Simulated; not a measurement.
Q: Each is relaxed and computed with PBE in a plane-wave PAW code. Which is the only metal?
A) LiBr, rock salt
B) LiC6, Cmmm (C on 4i, C on 4i, C on 4i, Li on 2c)
C) KCdCO3F, P-6m2 (Pearson symbol hP7)
D) SiC, P6_422 (Si on 3c, C on 3d)

A: B, LiC6, Cmmm (C on 4i, C on 4i, C on 4i, Li on 2c). LiC6: metal; SiC: gap 0.87 eV (indirect); LiBr: gap 4.91 eV; KCdCO3F: gap 1.78 eV. Typed or built starts, not in the databases checked: LiC6, Cmmm (C on 4i, C on 4i, C on 4i, Li on 2c); SiC, P6_422 (Si on 3c, C on 3d). Not the usual ambient phase: SiC, P6_422 (Si on 3c, C on 3d). Standing as an ambient phase not checked: KCdCO3F, P-6m2 (Pearson symbol hP7). Unstable at this level: KCdCO3F, P-6m2 (Pearson symbol hP7). All cells were relaxed under the symmetry of their starts (and spin orders); stability against distortions was not tested throughout. Scalar-relativistic: spin–orbit coupling is off unless named, which matters more the heavier the elements.

Potentials: the later of the program's two PAW sets.
